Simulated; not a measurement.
## The B–As system

These are results of an electronic-structure code, DFT PBE, scalar-relativistic, plane waves, PAW, not measurements. All cells share a 420 eV cutoff and Γ-centred k meshes spaced at most about 0.3 Å⁻¹ (about 0.25 or finer for metals, 2π included). No spin polarisation.

The zero of energy is the elements' standard structures at the same level; no fitted shifts are applied.

All energies are static (0 K, no zero-point motion). No dispersion correction is applied, so the spacing and binding between layers, chains or molecules are poorly described (B2As3 P-3m1, B3As5 P3m1, BAs3 P6_3/mmc). Kohn–Sham gaps at this level usually fall short of measured ones. In B2As C2/m, B3As2 P-3m1, B2As3 P-3m1 an odd number of electrons in the primitive cell allows no gap without spin; a larger cell or a magnetic state could open one. The reference form of As is held partly by dispersion forces, which this level lacks.

Database cells and invented structures were relaxed alike (other known phases may be missing); the table has the lowest at each composition. Materials Project cells can be hypothetical. The lowest database cell of As (-0.001) lies slightly below the reference, and the hull starts from that value.

| phase | lowest structure | reached from | V (Å³/atom) | ΔE_f (eV/atom) | above hull (eV/atom) | gap on mesh (eV) |
| --- | --- | --- | --- | --- | --- | --- |
| B6As | R-3m (No. 166) | a Materials Project cell | 9.3 | -0.174 | 0.000 | 2.65 |
| B3As | Cm (No. 8) | random cell without symmetry | 11.5 | 0.476 | 0.628 | 0.00 |
| B5As2 | Fd-3m (No. 227) | 4-, 6-connected net, elements by coordination | 11.2 | 0.965 | 1.110 | 0.00 |
| B2As | C2/m (No. 12) | 5-, 6-connected net, elements by coordination | 12.0 | 0.499 | 0.634 | 0.00 |
| B3As2 | P-3m1 (No. 164) | Ga3Ni2 type (P-3m1) | 11.9 | 0.617 | 0.738 | 0.00 |
| BAs | F-43m (No. 216) | a cell as deposited in COD | 13.9 | -0.027 | 0.074 | 1.20 |
| B2As3 | P-3m1 (No. 164) | A-type sesquioxide type (P-3m1) | 15.2 | 0.537 | 0.619 | 0.00 |
| B3As5 | P3m1 (No. 156) | a cell proposed by chemical analogy | 16.0 | 0.140 | 0.216 | 0.00 |
| BAs2 | Cccm (No. 66) | random cell with space group Cccm | 19.1 | 0.262 | 0.330 | 0.00 |
| BAs3 | P6_3/mmc (No. 194) | anti-Na3As type (P6_3/mmc) | 27.9 | 0.205 | 0.256 | 0.50 |
| BAs5 | P6/mmm (No. 191) | GdRh5 type (P6/mmm) | 20.4 | 1.120 | 1.154 | 0.00 |

On the hull of the phases computed: B6As.

BAs in this cell would release 74 meV/atom by parting into 41.7 % As + 58.3 % B6As (shares of atoms). B3As5 in this cell would release 216 meV/atom by parting into 56.2 % As + 43.8 % B6As (shares of atoms). BAs3 in this cell would release 256 meV/atom by parting into 70.8 % As + 29.2 % B6As (shares of atoms). Some types were kept out of the candidates beforehand, so the set may lack a known form.
